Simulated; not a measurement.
ZnGaNO:
Space group Pmc2₁ (No. 26); a = 3.2289 Å, b = 5.5315 Å, c = 5.2267 Å, α = β = γ = 90.00°

| atom | site | symmetry | x | y | z |
|---|---|---|---|---|---|
| Zn | 2b | m.. | 0.5000 | 0.1757 | 0.4906 |
| Ga | 2a | m.. | 0.0000 | 0.3480 | 0.0068 |
| N | 2a | m.. | 0.0000 | 0.3356 | 0.3681 |
| O | 2b | m.. | 0.5000 | 0.1795 | 0.8885 |

Relaxed at zero pressure with plane-wave PAW PBEsol.

The volume is lowered by 9 % and shape and atoms relax at that volume. What pressure results, and how do the axes share the change?

18.0 GPa; a -2.8 %, b -3.5 %, c -3.0 %; the energy rises by 54 meV/atom.

The gap sampled on the k-mesh is 0.39 eV before. And after?

0.68 eV.

Give the new structure.


Space group Pmc2₁ (No. 26); a = 3.1398 Å, b = 5.3354 Å, c = 5.0711 Å, α = β = γ = 90.00°

```
atom  site  symmetry       x       y       z
----  ----  --------  ------  ------  ------
Zn      2b       m..  0.5000  0.1727  0.4949
Ga      2a       m..  0.0000  0.3472  0.0050
N       2a       m..  0.0000  0.3311  0.3681
O       2b       m..  0.5000  0.1795  0.8860
```

The phase is kept; no other phase was compared at this pressure.

Space group Pmc2_1. The workflow started from a Materials Project entry (that database holds measured and hypothetical structures alike); the Crystallography Open Database copy checked does not list it. Whether it is the stable phase at ambient conditions was not checked. Symmetry was held in the PBEsol relaxation; its stability against distortions is not shown here. Scalar-relativistic: spin–orbit coupling is off unless named, which matters more the heavier the elements.

Potentials: the later of the program's two PAW sets.
